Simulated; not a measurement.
Problem. SiC (rock salt, Fm-3m) is relaxed with the unnamed program at the r²SCAN level (PAW). What lattice parameters of the conventional cell result?

Solution. a = 4.028 Å.

Problem. Is it a metal or does it have a gap at this level?

Solution. No gap at this level.

This is a known high-pressure phase of the composition, computed here at zero pressure and temperature. Symmetry was held in the r²SCAN relaxation; whether a distortion lowers the energy is not shown. The volume moved by -27 % from the start of the relaxation. Its formation energy is positive at this level, so the cell may be metastable or incomplete.

Potentials: the later of the program's two PAW sets.
